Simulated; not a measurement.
A starting guess for C:

```xyz
6
Lattice="2.5600 0.0000 0.0000 0.0000 2.5600 0.0000 0.0000 0.0000 5.9800" Properties=species:S:1:pos:R:3 pbc="T T T"
C      0.0000     0.0000     4.4850
C      0.0000     0.0000     1.4950
C      1.2800     0.0000     5.3050
C      1.2800     0.0000     0.6750
C      0.0000     1.2800     2.3150
C      0.0000     1.2800     3.6650
```

Task: What pressure and largest force component does DFT-r²SCAN with PAW potentials find here?

Result: 4.7 GPa and 1.02 eV/Å.

Task: Cell and atoms are relaxed under the start's symmetry. What changes?

Result: The volume grows by 2.6 % and the energy changes by -8 meV/atom; space group P4_2/mmc. Structure at the end of this first relaxation, on a coarse k-mesh:
```xyz
6
Lattice="2.5962 0.0000 0.0000 0.0000 2.5962 0.0000 0.0000 0.0000 5.9638" Properties=species:S:1:pos:R:3 pbc="T T T"
C      0.0000     0.0000     4.4729
C      0.0000     0.0000     1.4910
C      1.2981     0.0000     5.3007
C      1.2981     0.0000     0.6631
C      0.0000     1.2981     2.3188
C      0.0000     1.2981     3.6450
```

The start of the workflow was typed in or built on a structure type; neither database checked (COD, Materials Project) lists it. It is not the phase usual at ambient conditions (space group No. 194, 227). Symmetry was held in the r²SCAN relaxation; whether a distortion lowers the energy is not shown.

Potentials: the later of the program's two PAW sets.
